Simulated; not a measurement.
NaCuO2:
```cif
data_CuNaO2
_chemical_formula_sum 'Na1 Cu1 O2'
_space_group_name_H-M_alt 'P 1'
_space_group_IT_number 1
_cell_length_a 3.60886
_cell_length_b 3.60886
_cell_length_c 6.12179
_cell_angle_alpha 62.243
_cell_angle_beta 117.757
_cell_angle_gamma 134.842
loop_
_space_group_symop_operation_xyz
  'x, y, z'
loop_
_atom_site_label
_atom_site_type_symbol
_atom_site_fract_x
_atom_site_fract_y
_atom_site_fract_z
_atom_site_occupancy
Na1 Na 0.00000 0.00000 0.50000 1
Cu1 Cu 0.00000 0.00000 0.00000 1
O1 O 0.57956 0.42044 0.22975 1
O2 O 0.42044 0.57956 0.77025 1
```

Relaxed with PBE.

Q: Which orbitals make up the states near the band edges in PBE in a plane-wave PAW code?

A: Top 1 eV of the valence band: O 2p 68 %, Cu 3d 29 %. Bottom 1 eV of the conduction band: O 2p 59 %, Cu 3d 36 %. Projections are on Löwdin-orthogonalised atomic valence shells; empty p or d shells of many metals are not among them.

Q: Tabulate the density of states.

A: States/eV per cell of 4 atoms, in 0.25 eV bins, energy from the valence-band maximum.

| E (eV) | total | O 2p | Cu 3d | Cu 4s |
|---|---|---|---|---|
| -6.00 | 0.00 | 0.00 | 0.00 | 0.00 |
| -5.75 | 0.84 | 0.48 | 0.28 | 0.05 |
| -5.50 | 2.59 | 1.46 | 0.88 | 0.15 |
| -5.25 | 5.40 | 2.32 | 2.86 | 0.08 |
| -5.00 | 2.88 | 1.42 | 1.31 | 0.04 |
| -4.75 | 2.44 | 1.29 | 1.02 | 0.03 |
| -4.50 | 0.74 | 0.42 | 0.28 | 0.00 |
| -4.25 | 2.02 | 1.23 | 0.60 | 0.06 |
| -4.00 | 4.05 | 1.91 | 1.96 | 0.05 |
| -3.75 | 4.77 | 2.56 | 2.00 | 0.03 |
| -3.50 | 3.55 | 1.80 | 1.58 | 0.04 |
| -3.25 | 4.06 | 2.16 | 1.75 | 0.04 |
| -3.00 | 3.08 | 1.27 | 1.72 | 0.02 |
| -2.75 | 2.19 | 0.68 | 1.45 | 0.02 |
| -2.50 | 3.34 | 0.84 | 2.44 | 0.01 |
| -2.25 | 3.26 | 0.73 | 2.43 | 0.04 |
| -2.00 | 4.75 | 1.47 | 2.93 | 0.23 |
| -1.75 | 4.33 | 2.17 | 1.89 | 0.14 |
| -1.50 | 7.71 | 3.81 | 3.47 | 0.28 |
| -1.25 | 2.88 | 1.67 | 1.08 | 0.05 |
| -1.00 | 5.56 | 4.09 | 1.28 | 0.06 |
| -0.75 | 2.07 | 1.44 | 0.57 | 0.00 |
| -0.50 | 2.86 | 1.82 | 0.94 | 0.00 |
| -0.25 | 3.26 | 2.11 | 1.06 | 0.00 |
| 0.00 | 1.37 | 0.92 | 0.43 | 0.00 |
| 0.25 | 0.00 | 0.00 | 0.00 | 0.00 |
| 0.50 | 0.09 | 0.04 | 0.04 | 0.00 |
| 0.75 | 0.92 | 0.49 | 0.36 | 0.00 |
| 1.00 | 1.83 | 1.06 | 0.67 | 0.00 |
| 1.25 | 3.01 | 1.84 | 1.04 | 0.00 |
| 1.50 | 0.80 | 0.50 | 0.27 | 0.00 |
| 1.75 | 1.27 | 0.85 | 0.41 | 0.00 |
| 2.00 | 0.07 | 0.04 | 0.02 | 0.00 |
| 2.25 | 0.00 | 0.00 | 0.00 | 0.00 |
| 2.50 | 0.00 | 0.00 | 0.00 | 0.00 |
| 2.75 | 0.00 | 0.00 | 0.00 | 0.00 |
| 3.00 | 0.00 | 0.00 | 0.00 | 0.00 |
| 3.25 | 0.00 | 0.00 | 0.00 | 0.00 |
| 3.50 | 0.00 | 0.00 | 0.00 | 0.00 |
| 3.75 | 0.00 | 0.00 | 0.00 | 0.00 |
| 4.00 | 0.05 | 0.00 | 0.00 | 0.01 |
| 4.25 | 0.10 | 0.01 | 0.01 | 0.02 |
| 4.50 | 0.14 | 0.01 | 0.01 | 0.03 |
| 4.75 | 0.19 | 0.02 | 0.01 | 0.05 |
| 5.00 | 0.25 | 0.03 | 0.01 | 0.07 |
| 5.25 | 0.34 | 0.05 | 0.01 | 0.11 |

Space group C2/m. The first step of the workflow began from a Materials Project structure, measured or hypothetical; the Crystallography Open Database files this formula in space group No. 12, but the cells were not matched. Whether it is the stable phase at ambient conditions was not checked. Symmetry was held in the PBE relaxation; whether a distortion lowers the energy is not shown. No spin polarisation was allowed. No Hubbard U is applied.

Potentials: the later of the program's two PAW sets.
